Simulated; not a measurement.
# Computed properties of SnRu3N

SnRu3N:
```yaml
crystal:
  lattice:
    - [4.04127, 0.00000, 0.00000]
    - [0.00000, 4.04127, 0.00000]
    - [0.00000, 0.00000, 4.04127]
  atoms:
    - { symbol: Sn, position: [0.00000, 0.00000, 0.00000] }
    - { symbol: Ru, position: [0.00000, 0.50000, 0.50000] }
    - { symbol: Ru, position: [0.50000, 0.00000, 0.50000] }
    - { symbol: Ru, position: [0.50000, 0.50000, 0.00000] }
    - { symbol: N, position: [0.50000, 0.50000, 0.50000] }
```

Space group Pm-3m (No. 221), anti-perovskite; conventional cell a = b = c = 4.0413 Å, α = β = γ = 90.00°.

Method: plane-wave PAW PBEsol. Structure relaxed to zero pressure with the same functional. Other levels are named where they apply.

**Cell and energy**

Volume per atom: 13.20 Å³
Density: 10.97 g/cm³
Formation energy from the elements (no fitted shifts): 0.065 eV/atom

**Electronic structure**

- Electronic character = metallic (no gap)
- Density of states at the Fermi level = 0.53 states/eV per atom (mean over ±0.08 eV)
- Gap with spin–orbit coupling = none (metallic)

**Magnetism**

Magnetic order: non-magnetic (starting moments vanished)

**Mechanics**

- Bulk modulus (Birch–Murnaghan fit) = 269 GPa
- Pressure derivative B′ = 4.8
- Elastic constants (relaxed ions, GPa) = C11 = 411, C12 = 199, C44 = 112
- Mechanical stability = stable (all eigenvalues of C positive)
- Hill bulk and shear moduli = 270 and 109 GPa
- Young's modulus = 289 GPa
- Poisson's ratio = 0.32
- Debye temperature from the elastic constants = 446 K

**Phonons**

- Highest zone-centre frequency = 42.7 meV
- Zone-centre stability = no imaginary mode at Γ

The start of the workflow was typed in or built on a structure type; neither database checked (COD, Materials Project) lists it. Whether it is the stable phase at ambient conditions was not checked. The cell was relaxed with PBEsol under the symmetry of its start. The workflow began spin-polarised and lost its moments. As this level gives no gap, shear constants depend on the k-mesh and smearing (Fermi–Dirac, 0.1 eV here). As this level gives no gap, phonon frequencies hold no LO–TO term and depend on the k-mesh and smearing (Fermi–Dirac, 0.1 eV here). The references are the lowest solids computed at this level, not always the standard phases (solids in place of the gases). Scalar-relativistic: spin–orbit coupling is off unless named, which matters more the heavier the elements.

Potentials: the earlier of the program's two PAW sets. The files were generated under PBE; for other functionals the program regenerates the frozen cores, and for LDA and PBEsol the local potential too.
